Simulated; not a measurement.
Ge$_{3}$N$_{4}$ in space group Fd-3m (No. 227; Ge on 16c, Ge on 8b, N on 32e) under volume change, plane-wave PAW r²SCAN, shape and atoms relaxed at each volume.

| V (Å³/atom) | E − E(relaxed) (meV/atom) | P (GPa) | gap on the k-mesh (eV) |
|---|---|---|---|
| 9.010 | 73.8 | 28.97 | 3.08 |
| 9.307 | 30.9 | 17.64 | 2.94 |
| 9.605 | 7.3 | 8.07 | 2.82 |
| 9.902 | 0.0 | -0.01 | 2.70 |
| 10.199 | 6.5 | -6.82 | 2.39 |
| 10.496 | [?] | [?] | [?] |
| 10.793 | [?] | [?] | [?] |

Q: What belongs in the gaps?

A: 
- 10.496, E − E(relaxed) (meV/atom): 24.6
- 10.496, P (GPa): -12.54
- 10.496, gap on the k-mesh (eV): 2.01
- 10.793, E − E(relaxed) (meV/atom): 52.4
- 10.793, P (GPa): -17.34
- 10.793, gap on the k-mesh (eV): 1.65

Q: What does a third-order Birch–Murnaghan fit give for V₀, B₀ and B′?

A: V₀ = 9.90 Å³/atom, B₀ = 246 GPa, B′ = 4.7.

Q: How does the gap respond to pressure near equilibrium?

A: Unevenly. Compression to 8.07 GPa raises the gap on this mesh only from 2.70 to 2.82 eV, while stretching to -6.82 GPa lowers it to 2.39 eV. The slope changes close to the relaxed volume, so no single linear pressure coefficient describes both sides.

The cell was relaxed with r²SCAN under the symmetry of its start. Spin–orbit coupling is left out wherever it is not named.

Potentials: the later of the program's two PAW sets.
